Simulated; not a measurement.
# TiSb in the NiAs-type structure

**What was measured.** A cell as deposited of hexagonal TiSb (space group P6_3/mmc), temperature not stated, from the Crystallography Open Database (2003), has a, c = 4.103, 6.284 Å and 22.91 Å³/atom.

Level of theory: DFT, PBEsol, scalar-relativistic, no spin polarisation; plane waves to 420 eV with PAW datasets, 10×10×6 k-mesh, Gaussian smearing of 0.05 eV. The datasets are the program's generated set soft_2.

```cif
data_structure
_symmetry_space_group_name_H-M 'P6_3/mmc'
_symmetry_Int_Tables_number 194
_cell_length_a 3.9793
_cell_length_b 3.9793
_cell_length_c 6.2098
_cell_angle_alpha 90.000
_cell_angle_beta 90.000
_cell_angle_gamma 120.000
_cell_volume 85.16
loop_
_atom_site_label
_atom_site_type_symbol
_atom_site_symmetry_multiplicity
_atom_site_Wyckoff_symbol
_atom_site_fract_x
_atom_site_fract_y
_atom_site_fract_z
_atom_site_occupancy
Ti1 Ti 2 a 0.00000 0.00000 0.00000 1
Sb1 Sb 2 c 0.33333 0.66667 0.25000 1
```

The start was a prototype's sites filled with these elements; the Crystallography Open Database holds the compound in this structure.

The cell above was scaled in volume, and shape and atoms were relaxed at each volume within its symmetry. Energies are counted from the cell above.

```json
{"V (Å³/atom)": "20.44", "ΔE (meV/atom)": "11.2", "P (GPa)": "4.4"}
{"V (Å³/atom)": "20.86", "ΔE (meV/atom)": "2.7", "P (GPa)": "2.1"}
{"V (Å³/atom)": "21.29", "ΔE (meV/atom)": "0.0", "P (GPa)": "0.0"}
{"V (Å³/atom)": "21.72", "ΔE (meV/atom)": "2.6", "P (GPa)": "-1.9"}
{"V (Å³/atom)": "22.14", "ΔE (meV/atom)": "9.8", "P (GPa)": "-3.5"}
```

What do the points give for the equilibrium volume, the bulk modulus and its pressure derivative (third-order Birch–Murnaghan)?

V0 = 21.29 Å³/atom, B0 = 98 GPa, B0′ = 4.3.

B0·V0 = 98.3 GPa × 21.29 Å³ = 13.06 eV/atom sets the scale: near the minimum ΔE ≈ ½ B0 V0 x², with x = V/V0 − 1, and a pressure of 1.0 GPa squeezes the volume by about 1 %. At the ends of the curve: x = −4.0 % predicts 10.4 meV/atom and the run gives 11.2; x = +4.0 % predicts 10.5 meV/atom and the run gives 9.8. The curve is steeper than the parabola on the compressed side and flatter on the expanded side: the bulk modulus rises with pressure.

**Comparison.** The computed cell (3.979, 6.210 Å, 21.29 Å³/atom) differs from the database's by −7.1 % in volume, about −2.4 % in length. The axes miss by −3.0 %, −1.2 %. That is a large miss for PBEsol, or the entry is off.

The run is a metal.

Wall times with 4 atoms in the input, where recorded: PBEsol fixed-volume relaxation (4 runs), 14 to 16 s each; PBEsol single point, 21 s. They ran on 4 threads (processor not recorded). Launch command: `dft run input.yaml --threads 4 --pin off --max-ram 4096MiB --backend cpu --events-out ev --progress --plain --runs-dir out`. Each time covers all that its run computed. The program was a development build.
